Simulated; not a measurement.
FePO₄:
```xyz
12
Lattice="3.9150 2.6095 0.0000 -3.9150 2.6095 0.0000 0.0000 0.0000 6.3890" Properties=species:S:1:pos:R:3 pbc="T T T"
Fe     0.0000     0.0000     0.0000
Fe     0.0000     0.0000     3.1945
P     -1.1993     2.6095     4.7918
P      1.1993     2.6095     1.5973
O     -2.0423     2.6095     6.0482
O      2.0423     2.6095     0.3408
O      2.0423     2.6095     2.8537
O     -2.0423     2.6095     3.5353
O     -0.2909     1.3400     4.7918
O      0.2909     3.8790     1.5973
O      0.2909     1.3400     1.5973
O     -0.2909     3.8790     4.7918
```
The run is spin-polarised; directions of the spins, atom by atom: ↑ ↓ 0 0 0 0 0 0 0 0 0 0.

Relaxed with HSE06. Special points in fractions of this cell's reciprocal vectors: Γ (0.000, 0.000, 0.000); C (0.361, 0.361, 0.000); C2 (-0.361, 0.639, 0.000); Y2 (-0.500, 0.500, 0.000); M2 (-0.500, 0.500, 0.500); D (-0.361, 0.639, 0.500); D2 (0.361, 0.361, 0.500); A (0.000, 0.000, 0.500); L2 (0.000, 0.500, 0.500); V2 (0.000, 0.500, 0.000).

Problem. List the band energies nearest the valence-band maximum at these points for HSE06 in a plane-wave PAW code.

Solution. In eV from the valence-band maximum; about four levels below and three above (degenerate sets whole), none deeper than 8.9 eV; points with the same levels are listed once.

```tsv
k	below	above
Γ ↑	-0.96 -0.47 -0.28 -0.07	3.50 3.83 3.91
C ↑	-1.07 -0.74 -0.38 -0.37	3.56 3.84 3.88
Y2 ↑	-0.83 -0.68 -0.55 0.00	3.45 3.76 3.91
M2 ↑	-0.71 -0.62 -0.14 -0.03	3.48 3.73 3.90
D ↑	-0.92 -0.85 -0.45 -0.08	3.59 3.81 3.87
A ↑	-0.96 -0.59 -0.27 -0.01	3.50 3.82 3.92
L2 ↑	-1.05 -1.02 -0.68 -0.06	3.66 3.81 3.90
V2 ↑	-0.92 -0.74 -0.67 -0.33	3.62 3.83 3.92
```

Space group Cmcm. The workflow started from a Materials Project entry (that database holds measured and hypothetical structures alike); the Crystallography Open Database copy checked does not list it. COD files the formula under space group No. 14, 61, 62, 152. Its standing as an ambient phase is unchecked. Symmetry was held in the HSE06 relaxation, as lowered by the spin order; its stability against distortions is not shown here. Spin order of the final state: antiferromagnetic, the only order run, not a proven ground state. Other orbital occupations within this spin state were not tried. The hybrid was solved on a coarse mesh, the path and, where they were found, the r²SCAN edge points; its band edges are the extreme levels among these. Point labels and valley counts follow the cell and symmetry of the run, lower than the named group.

Potentials: the later of the program's two PAW sets.
